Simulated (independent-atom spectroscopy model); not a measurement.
## Na₃ThB₂₄: electron-excited X-ray lines

Material: Na₃ThB₂₄, density 3.274 g/cm³ (from a DFT-relaxed cell). Calculated thin-foil intensities (RBEB ionisation, xraylib yields and rates) for an ideal detector. Only a fixed set of main lines is modelled (Kα, Kβ; from Sc Lℓ, Lη, Lα, Lβ1-4,6,15, Lγ1-3; from Gd Mα and Mβ, which are rough), and Siegbahn partners within 80 eV are merged at their weighted mean. Lines under 0.5 % are left out.

Input settings:

```yaml
task: "edx"
elements: ["Na", "Th", "B"]
counts: [3, 1, 24]
density: 3.274   # g/cm^3
beam_energy: 200.0   # keV
range_end: 20   # keV
```

Conditions: 200 keV beam, spectrum up to 20 keV.

```
energy (keV)  assignment  relative intensity
       0.183     B Kα1,2               100.0
       1.041    Na Kα1,2                29.4
       2.996    Th Mα1,2                25.4
       3.147       Th Mβ                14.8
      11.118       Th Lℓ                0.73
      12.809      Th Lα2                 1.2
      12.968      Th Lα1                11.0
      15.619   Th Lβ2,15                 2.5
      15.641      Th Lβ4                0.53
      16.202      Th Lβ1                 3.9
      18.980      Th Lγ1                0.87
```
